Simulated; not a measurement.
FeBiO3:
```
CELL_PARAMETERS angstrom
      2.78768     1.60947     4.66583
     -2.78768     1.60947     4.66583
      0.00000    -3.21893     4.66583
ATOMIC_POSITIONS crystal
  Fe 0.02111 0.02111 0.02111
  Fe 0.52111 0.52111 0.52111
  Bi 0.73844 0.73844 0.73844
  Bi 0.23844 0.23844 0.23844
  O  0.30971 0.78357 0.78357
  O  0.78357 0.78357 0.30971
  O  0.78357 0.30971 0.78357
  O  0.80971 0.28357 0.28357
  O  0.28357 0.28357 0.80971
  O  0.28357 0.80971 0.28357
```
The run started spin-polarised and ended antiferromagnetic.

This is the PBEsol-relaxed structure.

All from DFT-PBEsol with PAW potentials, unless another level is named. Predict the highest zone-centre frequency (without LO–TO term).

622 cm⁻¹.

What about the bulk modulus (Birch–Murnaghan fit)?

90.8 GPa.

Space group R3m. The first step of the workflow began from a Materials Project structure, measured or hypothetical; the Crystallography Open Database copy checked does not list it. It is not the phase usual at ambient conditions (space group No. 161). Symmetry was held in the PBEsol relaxation, as lowered by the spin order. At this level the phase is dynamically unstable (imaginary phonons). Spin order of the final state: antiferromagnetic, chosen from 5 collinear starts compared on coarse meshes (ties went to the first, and starts can fall back to one state), not a proven ground state. No Hubbard U is applied. Spin–orbit coupling is left out wherever it is not named.

Potentials: the earlier of the program's two PAW sets. The files were generated under PBE; for other functionals the program regenerates the frozen cores, and for LDA and PBEsol the local potential too.
